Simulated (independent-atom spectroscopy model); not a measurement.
**X-ray fluorescence of LiIn**

Material: LiIn, density 5.176 g/cm³ (from a cell in the Crystallography Open Database). Calculated with the Sherman equation for a thick sample under monochromatic light: primary fluorescence only, ideal detector. Only a fixed set of main lines is modelled (Kα, Kβ; from Sc Lℓ, Lη, Lα, Lβ1-4,6,15, Lγ1-3; from Gd Mα and Mβ, which are rough), and Siegbahn partners within 80 eV are merged at their weighted mean. Lines under 1 keV or 0.3 % are left out.

Conditions: 40 keV photons, incidence 90°, take-off 30° from the surface.

| energy (keV) | assignment | relative intensity | depth (μm) |
| --- | --- | --- | --- |
| 3.286 | In Lα1,2 | 0.39 | 2.2 |
| 24.002 | In Kα2 | 52.6 | 47 |
| 24.210 | In Kα1 | 100.0 | 47 |
| 27.263 | In Kβ1,3 | 32.9 | 56 |
| 27.863 | In Kβ2 | 6.2 | 58 |

The depth is the 1/e sampling depth of each line in this geometry.

No peak is listed for Li: its lines are not excited, lie outside the range or fall under the cut.
